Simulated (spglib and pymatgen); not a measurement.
## HgSe in F-43m

Space group F-43m (No. 216); a = b = c = 6.1927 Å, α = β = γ = 90.00°

```tsv
atom	site	symmetry	x	y	z
Hg	4a	-43m	0.0000	0.0000	0.0000
Se	4d	-43m	0.7500	0.7500	0.7500
```

Question: How many optical modes are there at Γ, of which symmetry, and which show in IR and Raman spectra?

Answer: Point group -43m, 2 atoms in the primitive cell, 6 modes. Γ = 2T2. Acoustic: T2. IR active: T2. Raman active: T2. Silent: none. (Labels as in phonopy's character tables, standard setting.)

Question: Which tensor components does the point group allow?

Answer: 
```
Quantity                                                                                Value
------------------------  -------------------------------------------------------------------
Point group                                                                              -43m
Centre of inversion                                                                        no
Chiral (Sohncke) group                                                                     no
Spontaneous polarisation                                                            forbidden
Dielectric tensor                                       1 independent; non-zero ε11, ε22, ε33
Piezoelectric tensor                                    1 independent; non-zero d14, d25, d36
Elastic tensor            3 independent; non-zero C11, C12, C13, C22, C23, C33, C44, C55, C66
```

(Cartesian frame: a along x, b in the xy plane; Voigt indices.)

Coordinates from mp-820 of the Materials Project (computed, not measured). (spglib and pymatgen; tolerance 0.01 Å.)
